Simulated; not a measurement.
Cr$_{2}$OTe$_{2}$:
```
CELL_PARAMETERS angstrom
      3.95942     0.00000     0.00000
      0.00000     3.95942     0.00000
      0.00000     0.00000    34.00000
ATOMIC_POSITIONS crystal
  O  0.00000 0.00000 0.50000
  Cr 0.00000 0.50000 0.50000
  Cr 0.50000 0.00000 0.50000
  Te 0.50000 0.50000 0.55617
  Te 0.50000 0.50000 0.44383
```
The run is spin-polarised; directions of the spins, atom by atom: 0 ↑ ↓ 0 0.
Free-standing layer in the xy plane with vacuum along z and no interaction between images.

Relaxed with PBE.

**Question.** All from DFT-PBE with PAW potentials, unless another level is named. Give the electronic character.

**Answer.** metallic.

**Question.** Next, the work function?

**Answer.** 4.40 eV.

Space group P4/mmm (V2Se2O-type). The layer was typed in or built on a layer type; whether it exists free-standing was not checked. Symmetry was held in the PBE relaxation, as lowered by the spin order; its stability against distortions is not shown here. The final state is antiferromagnetic, chosen from 3 collinear starts compared on coarse meshes (ties went to the first, and starts can fall back to one state), not a proven ground state. No Hubbard U is applied. The compound may be a true metal, but semilocal functionals without U, or a wrong spin order, can also close a gap. Scalar-relativistic: spin–orbit coupling is off unless named, which matters more the heavier the elements.

Potentials: the later of the program's two PAW sets.
